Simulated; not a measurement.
Zone-centre phonons of Li3Sn: input and output

Level of theory: DFT PBEsol, scalar-relativistic, plane waves, PAW.

It can be run as:
```bash
dft run input.yaml --threads 1 --pin off --backend cpu --events-out ev --progress --plain --runs-dir out  # memory cap (--max-ram) not shown
```

Input (bare energies are in eV):
```yaml
crystal:
  lattice:
    - [0.0, 3.2573588111, 3.2573588111]
    - [3.2573588111, 0.0, 3.2573588111]
    - [3.2573588111, 3.2573588111, 0.0]
  atoms:
    - { symbol: Li, position: [0.25, 0.25, 0.25] }
    - { symbol: Li, position: [0.75, 0.75, 0.75] }
    - { symbol: Li, position: [0.5, 0.5, 0.5] }
    - { symbol: Sn, position: [0.0, 0.0, 0.0] }
basis:
  ecutwfc: 420
kpoints:
  mp_grid: { grid: [12, 12, 12] }
hamiltonian:
  xc: pbesol
scf:
  occupations: { method: fermi_dirac, width: 0.15 }
output:
  eigenvalues: true
phonons:
  method: dfpt
  eigenvectors: true
```

Results section of the output:
```
--- Phonons (Γ-DFPT): 3 representative perturbations + reference, on 163 of 1728 k-points (Σ response iterations 9) ---
  k mesh reduced under 8 symmetry operations, with k and −k counted as one. Each operation leaves every solved displacement unchanged or reverses it
  ASR residual: 6.168e-6 → 0.000e0 eV/Å²; symmetrization residual: 1.802e-6 eV/Å²
  ASR residual per site (eV/Å²): 4.59e-6 4.59e-6 6.17e-6 1.27e-6
  Γ frequencies (cm⁻¹): 0.00 0.00 0.00 211.99 211.99 211.99 322.72 322.72 322.72 361.43 361.43 361.43
  non-analytic LO–TO correction: not included (Born effective charges unavailable; polar crystals: no LO–TO splitting at Γ)
```

In a metal, frequencies and elastic constants depend on the k mesh and the smearing, soft modes and shear constants most.

Run time: the PBEsol phonon run behind this took 77 s (wall time) on one thread (processor not recorded). The program was a development build.
